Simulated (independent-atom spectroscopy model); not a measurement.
Calculated: specular X-ray reflectivity by Parratt recursion with Névot-Croce roughness and Henke factors; no beam divergence or background; θ is the grazing angle of incidence, not 2θ. Photon energy 17479.3 eV (λ = 0.7093 Å).

Task: A film of Fe lies on Si (density 2.33 g/cm³, roughness 0.34 nm). What thickness, density and surface roughness give this curve?

(θ (°), log₁₀ R): (0.070, -0.01), (0.090, -0.02), (0.110, -0.02), (0.130, -0.03), (0.150, -0.05), (0.170, -0.12), (0.190, -1.18), (0.210, -0.77), (0.230, -1.51), (0.250, -1.58), (0.270, -1.37), (0.290, -2.07), (0.310, -2.27), (0.330, -1.81), (0.350, -2.12), (0.370, -3.18), (0.390, -2.35), (0.410, -2.24), (0.430, -2.79), (0.450, -3.28), (0.470, -2.60), (0.490, -2.64), (0.510, -3.33), (0.530, -3.38), (0.550, -2.86), (0.570, -2.97), (0.590, -3.74), (0.610, -3.53), (0.630, -3.11), (0.650, -3.27), (0.670, -4.05), (0.690, -3.71), (0.710, -3.34), (0.730, -3.52), (0.750, -4.29), (0.770, -3.90), (0.790, -3.56), (0.810, -3.74), (0.830, -4.47), (0.850, -4.09)

Result: The curve was made with thickness 24.9 nm, density 7.18 g/cm³ and roughness 0.18 nm. In a fit the fringe spacing fixes the thickness, the fringe contrast, and the critical angle where the film's is the higher one, the density, and the decay at high angle the roughness. Three successive clear minima on this grid, from 0.67° to 0.83°, give λ/(2Δsin θ) ≈ 25 nm without a refraction correction.
